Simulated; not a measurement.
CuIr2S4 (spinel, Fd-3m) at seven volumes, plane-wave PAW LDA, atoms relaxed at each in a fixed cubic cell. One row is withheld.

| V (Å³/atom) | P (GPa) |
|---|---|
| 14.868 | 17.05 |
| 15.358 | 10.27 |
| 15.849 | 4.65 |
| 16.339 | 0.01 |
| 16.829 | -3.83 |
| 17.319 | -6.97 |
| 17.809 | ? |

Task: Fit the shown pressures and predict the withheld one.

Result: P = (3/2)B₀(x^(7/2) − x^(5/2))[1 + (3/4)(B′ − 4)(x − 1)] with x = (V₀/V)^(2/3). Least squares on the six rows gives V₀ = 16.340 Å³/atom, B₀ = 140 GPa, B′ = 5.36. At V = 17.809, x = 0.9442 and P = -9.57 GPa. The run itself gave -9.54 GPa.

The workflow started from an entry of the Crystallography Open Database (COD, 295 K), which files this formula under 2 space groups. Whether it is the stable phase at ambient conditions was not checked. Symmetry was held in the LDA relaxation; of distortions, only those at the zone centre were tested. The run is not spin-polarised. Scalar-relativistic: spin–orbit coupling is off unless named, which matters more the heavier the elements.

Potentials: the later of the program's two PAW sets.
